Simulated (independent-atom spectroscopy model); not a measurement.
**X-ray reflectivity of C / SiO₂**

Calculated: specular X-ray reflectivity by Parratt recursion with Névot-Croce roughness and Henke factors; no beam divergence or background; θ is the grazing angle of incidence, not 2θ. Photon energy 8047.8 eV; layers from the top.

```
layer  density (g/cm³)  thickness (nm)  roughness of its top (nm)
    C             1.95            2.97                       0.49
 SiO₂              2.2       substrate                       0.65
```

| θ (°) | log₁₀ R |
| --- | --- |
| 0.1 | 0.00 |
| 0.15 | -0.01 |
| 0.2 | -0.02 |
| 0.25 | -0.98 |
| 0.3 | -1.54 |
| 0.35 | -1.93 |
| 0.4 | -2.25 |
| 0.45 | -2.52 |
| 0.5 | -2.77 |
| 0.55 | -2.99 |
| 0.6 | -3.19 |
| 0.65 | -3.37 |
| 0.7 | -3.53 |
| 0.75 | -3.68 |
| 0.8 | -3.81 |
| 0.85 | -3.93 |
| 0.9 | -4.04 |
| 0.95 | -4.14 |
| 1 | -4.23 |
| 1.05 | -4.31 |
| 1.1 | -4.40 |
| 1.15 | -4.48 |
| 1.2 | -4.56 |
| 1.25 | -4.64 |
| 1.3 | -4.72 |
| 1.35 | -4.80 |
| 1.4 | -4.89 |
| 1.45 | -4.98 |
| 1.5 | -5.07 |
| 1.55 | -5.16 |
| 1.6 | -5.25 |
| 1.65 | -5.35 |
| 1.7 | -5.45 |
| 1.75 | -5.54 |
| 1.8 | -5.64 |
| 1.85 | -5.74 |
| 1.9 | -5.84 |
| 1.95 | -5.94 |
| 2 | -6.04 |
| 2.05 | -6.14 |
| 2.1 | -6.23 |
| 2.15 | -6.32 |
| 2.2 | -6.41 |
| 2.25 | -6.49 |
| 2.3 | -6.58 |
| 2.35 | -6.66 |
| 2.4 | -6.74 |
| 2.45 | -6.82 |
| 2.5 | -6.90 |
| 2.55 | -6.98 |

The reflectivity stays below one half from 0.25° on. Away from its ends the grid shows no minima deeper than 0.02 in log₁₀ R, and log₁₀ R is -7.0 at 2.55°.
